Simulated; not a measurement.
A relaxed structure of Ni. Space group Fm-3m (No. 225). Level of theory: PBEsol (plane waves to 420 eV, PAW, scalar-relativistic).

```cif
data_Ni3
_chemical_formula_sum 'Ni3'
_space_group_name_H-M_alt 'P 1'
_space_group_IT_number 1
_cell_length_a 3.73812
_cell_length_b 3.73812
_cell_length_c 3.73812
_cell_angle_alpha 60.000
_cell_angle_beta 60.000
_cell_angle_gamma 60.000
loop_
_space_group_symop_operation_xyz
  'x, y, z'
loop_
_atom_site_label
_atom_site_type_symbol
_atom_site_fract_x
_atom_site_fract_y
_atom_site_fract_z
_atom_site_occupancy
Ni1 Ni 0.25000 0.25000 0.25000 1
Ni2 Ni 0.75000 0.75000 0.75000 1
Ni3 Ni 0.00000 0.00000 0.00000 1
```

| Item | Value |
|---|---|
| Volume per atom | 12.31 Å³ |
| Band gap | zero (metallic) |
| Density of states at the Fermi level | about 1.7 states/eV/atom (0.05 eV Fermi–Dirac broadening, 15×15×15 k-mesh) |
| Magnetic moment | net 0.63 μB/atom, ferromagnetic |
| Shortest distances | Ni–Ni 2.29 Å |
| k-mesh | 15×15×15 |

Spin state reached: ferromagnetic (net 0.63 μB/atom), from parallel starting moments; other spin orders were not run from this start.

The run could not lose the symmetry of its start, so the end can be a saddle point.

All atoms sit on sites fixed by symmetry, so only the cell could relax.

The relaxed structure here is a generated cell of Ni: the first start was made by a random draw of sites in a space group, and the end was not matched to a known phase here, so it may be hypothetical. A known form of Ni has the same space group but another cell.
